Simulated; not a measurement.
BaTiB2O6 in space group R-3 (No. 148; Ba on 3a, Ti on 3b, B on 6c, O on 18f) under volume change, plane-wave PAW r²SCAN, shape and atoms relaxed at each volume.

| V (Å³/atom) | E − E(relaxed) (meV/atom) | P (GPa) | gap on the k-mesh (eV) |
|---|---|---|---|
| 10.949 | 31.6 | 10.37 | 2.96 |
| 11.310 | 13.1 | 6.19 | 2.95 |
| 11.670 | ? | ? | ? |
| 12.031 | 0.0 | 0.01 | 2.91 |
| 12.392 | 2.7 | -2.43 | 2.88 |
| 12.753 | 10.6 | -4.55 | 2.86 |
| 13.114 | ? | ? | ? |

What belongs in the gaps?


- 13.114, E − E(relaxed) (meV/atom): 23.0
- 13.114, P (GPa): -6.44
- 13.114, gap on the k-mesh (eV): 2.81
- 11.670, E − E(relaxed) (meV/atom): 3.1
- 11.670, P (GPa): 2.81
- 11.670, gap on the k-mesh (eV): 2.94

What does a third-order Birch–Murnaghan fit give for V₀, B₀ and B′?

V₀ = 12.03 Å³/atom, B₀ = 89.1 GPa, B′ = 4.4.

How does the gap respond to pressure near equilibrium?

dE_g/d ln V ≈ -0.8 eV, so dE_g/dP = −(dE_g/d ln V)/B₀ ≈ 9.1 meV/GPa (for the gap sampled on this mesh).

The first step of the workflow began from a Materials Project structure, measured or hypothetical; the Crystallography Open Database files this formula in space group No. 148, but the cells were not matched. Whether it is the stable phase at ambient conditions was not checked. The r²SCAN relaxation kept the symmetry of its start; its stability against distortions is not shown here. The run is not spin-polarised. Spin–orbit coupling is left out wherever it is not named.

Potentials: the later of the program's two PAW sets.
